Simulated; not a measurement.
CeS:
```
CELL_PARAMETERS angstrom
      0.00000     2.84250     2.84250
      2.84250     0.00000     2.84250
      2.84250     2.84250     0.00000
ATOMIC_POSITIONS crystal
  Ce 0.00000 0.00000 0.00000
  S  0.50000 0.50000 0.50000
```

Relaxed with r²SCAN. Special points in fractions of this cell's reciprocal vectors: Γ (0.000, 0.000, 0.000); X (0.500, 0.000, 0.500); U (0.625, 0.250, 0.625); K (0.375, 0.375, 0.750); L (0.500, 0.500, 0.500); W (0.500, 0.250, 0.750).

Problem. List the band energies nearest the Fermi level at these points for the unnamed program at the r²SCAN level (PAW).

Solution. In eV from the Fermi level; about four levels below and three above (degenerate sets whole), none deeper than 8.9 eV; points with the same levels are listed once.

```tsv
k	below	above
Γ	-3.68 -3.68 -3.68 -0.02	0.22 0.22 0.22
X	-4.07 -3.70 -3.70 -2.05	0.30 0.39 0.43
U	-4.90 -4.48 -4.18 -0.74	0.21 0.39 0.40
L	-6.34 -5.27 -5.27 -0.01	0.26 0.26 0.43 0.43
W	-4.17 -4.17 -0.12 -0.12	0.39 0.39 0.42 0.42
```

Space group Fm-3m (rock salt). The workflow started from a Materials Project entry (that database holds measured and hypothetical structures alike); the Crystallography Open Database files this formula in space group No. 225, but the cells were not matched. Its standing as an ambient phase is unchecked. The cell was relaxed with r²SCAN under the symmetry of its start; whether a distortion lowers the energy is not shown. No spin polarisation was allowed. The 4f shell is in the valence. No Hubbard U is applied. Spin–orbit coupling is left out wherever it is not named.

Potentials: the later of the program's two PAW sets.
